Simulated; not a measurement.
A geometry of WC away from equilibrium: step 2 of the relaxation of a relaxed WC cell displaced along its unstable phonon at q = (½, ½, 0) of its primitive reciprocal cell (147i cm⁻¹), largest move 0.15 Å. Computed with PBE (plane waves to 420 eV, PAW, scalar-relativistic). Γ-centred k-mesh 13×13×13 on the run's cell (coarser than for final values), Fermi–Dirac smearing 0.05 eV. The plane waves were selected for a different cell earlier on the path.

```yaml
crystal:
  lattice:
    - [0.00000, 4.34349, 4.47203]
    - [2.17175, 2.17175, 4.47203]
    - [2.17175, 2.17175, 0.00000]
  atoms:
    - { symbol: C, position: [0.00000, 0.97611, 0.02389] }
    - { symbol: C, position: [0.50000, 0.02389, 0.97611] }
    - { symbol: W, position: [0.00000, 0.47753, 0.52247] }
    - { symbol: W, position: [0.50000, 0.52247, 0.47753] }
```

**Question.** What forces act on the atoms (eV/Å)?

**Answer.** 
```
atom    Fx    Fy     Fz
----  ----  ----  -----
C1    0.00  0.00   0.12
C2    0.00  0.00  -0.12
W3    0.00  0.00  -0.50
W4    0.00  0.00   0.50
```

The path ends in P4/nmm (No. 129). No spin polarisation in the result.

The run could not lose the symmetry of its start, so the end can be a saddle point.

Of the parent cell (Fm-3m (No. 225)): The first start was generated by placing the elements on the sites of a structure type. Materials Project lists a structure of WC in the same space group, Fm-3m (No. 225); the sites were not compared with it, nor with measured phases. Known forms of WC include space group No. 187.

The end of the path is a generated cell of WC: the first start was made by placing the elements on the sites of a structure type, and the end was not matched to a known phase here, so it may be hypothetical. Known forms of WC include space group No. 187.
